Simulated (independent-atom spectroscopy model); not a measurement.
Calculated thin-foil intensities (RBEB ionisation, xraylib yields and rates) for an ideal detector. Only a fixed set of main lines is modelled (Kα, Kβ; from Sc Lℓ, Lη, Lα, Lβ1-4,6,15, Lγ1-3; from Gd Mα and Mβ, which are rough), and Siegbahn partners within 80 eV are merged at their weighted mean. Lines under 0.5 % are left out. Conditions: 80 keV beam, spectrum up to 10 keV.

Task: Every element of the compound shows at least one peak. Which elements are present, and in what ratio?

```csv
energy (keV),relative intensity
0.677,100.0
1.773,45.1
1.834,14.2
3.690,26.1
4.013,3.3
7.387,1.0
8.391,21.6
9.525,1.4
9.672,9.4
9.819,1.8
9.960,3.8
```

In this model the signal per atom, relative to the largest, is 0.370 for the peak at 0.677, 1.00 for the peak at 1.773, 0.578 for the peak at 3.690.

Result: CaWF₆. Assignments: 0.677 F Kα1,2, 1.773 W Mα1,2, 1.834 W Mβ, 3.690 Ca Kα1,2, 4.013 Ca Kβ1,3, 7.387 W Lℓ, 8.391 W Lα1,2, 9.525 W Lβ4, 9.672 W Lβ1, 9.819 W Lβ3, 9.960 W Lβ2,15. Intensity over signal per atom gives F 100.0/0.370 ≈ 270, W 45.1/1.00 ≈ 45, Ca 26.1/0.578 ≈ 45, in the ratio 6 : 1 : 1.
